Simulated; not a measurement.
Ta3N2 and its competing phases

The calculation used an electronic-structure code, DFT PBE, scalar-relativistic, plane waves, PAW. Settings: cutoff 420 eV, Γ-centred meshes spaced at most about 0.3 Å⁻¹, and about 0.25 Å⁻¹ or finer for metals (2π included), Gaussian smearing. No spin polarisation.

Formation energies are uncorrected and refer to the elements' standard structures at the same level (N₂ as a molecule).

Temperature and zero-point effects are left out. These runs have no spin–orbit coupling, which can matter for Ta. A magnetic state wasn't ruled out in cells without spin, among them Ta3N2 P-6m2.

The competitors are the elements and 4 reference phases of this chemical system (from databases or known types: Ta2N, Ta3N5, Ta5N6, TaN), relaxed at the same level; other known phases may be missing.

The candidate was reached from: random cell.

```cif
data_structure
_symmetry_space_group_name_H-M 'P-6m2'
_symmetry_Int_Tables_number 187
_cell_length_a 2.9436
_cell_length_b 2.9436
_cell_length_c 8.5906
_cell_angle_alpha 90.000
_cell_angle_beta 90.000
_cell_angle_gamma 120.000
_cell_volume 64.46
loop_
_atom_site_label
_atom_site_type_symbol
_atom_site_symmetry_multiplicity
_atom_site_Wyckoff_symbol
_atom_site_fract_x
_atom_site_fract_y
_atom_site_fract_z
_atom_site_occupancy
Ta1 Ta 2 g 0.00000 0.00000 0.33747 1
Ta2 Ta 1 a 0.00000 0.00000 0.00000 1
N1 N 2 i 0.66667 0.33333 0.83462 1
```

Question: Is it stable, and against what?

Answer: Not stable. Its formation energy is -0.584 eV/atom. The lowest competing mixture at this composition is this:

```csv
phase,space group,source,share of atoms,ΔE_f (eV/atom)
TaN,P-62m (No. 189),Materials Project,0.4000,-1.164
Ta2N,P-31m (No. 162),Materials Project,0.6000,-0.913
```

The mixture lies at -1.013 eV/atom, and the candidate lies 0.43 eV/atom above it. The candidate matches no cell in the subsets of the Crystallography Open Database and the Materials Project at hand. A phase this far over the hull is unlikely to be made.
